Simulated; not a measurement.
Problem. CsSnBr$_{3}$ (cubic perovskite, space group No. 221) is relaxed with PBEsol (plane waves, PAW). What lattice parameters of the conventional cell result?

Solution. a = 5.753 Å.

Problem. Is it a metal or does it have a gap at this level?

Solution. No gap at this level.

Space group Pm-3m (cubic perovskite). Symmetry was held in the PBEsol relaxation. Spin–orbit coupling is left out wherever it is not named.

Potentials: the later of the program's two PAW sets.
